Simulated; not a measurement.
MgRh:
```
MgRh
1.0
    3.12244     0.00000     0.00000
    0.00000     3.12244     0.00000
    0.00000     0.00000     3.12244
Mg Rh
1 1
Direct
  0.00000   0.00000   0.00000
  0.50000   0.50000   0.50000
```

Relaxed with PBE. Special points in fractions of this cell's reciprocal vectors: Γ (0.000, 0.000, 0.000); X (0.000, 0.500, 0.000); M (0.500, 0.500, 0.000); R (0.500, 0.500, 0.500).

### Question
List the band energies nearest the Fermi level at these points for the unnamed program at the PBE level (PAW).

### Answer
In eV from the Fermi level; about four levels below and three above (degenerate sets whole), none deeper than 8.9 eV; points with the same levels are listed once.

```csv
k,below,above
Γ,-2.78 -2.78 -0.18 -0.18 -0.18,8.22 8.22 8.22
X,-2.30 -1.19 -1.19 -0.05,1.66 9.22 11.63 11.63
M,-3.74 -2.42 -1.03 -1.03,0.67 0.72 0.72
R,-3.00 -3.00 -3.00,0.73 0.73 4.57 4.57 4.57
```

Space group Pm-3m (CsCl type). The workflow started from a Materials Project entry (that database holds measured and hypothetical structures alike); the Crystallography Open Database files this formula in space group No. 221, but the cells were not matched. Whether it is the stable phase at ambient conditions was not checked. The PBE relaxation kept the symmetry of its start; whether a distortion lowers the energy is not shown. The run is not spin-polarised. Scalar-relativistic: spin–orbit coupling is off unless named, which matters more the heavier the elements.

Potentials: the later of the program's two PAW sets.
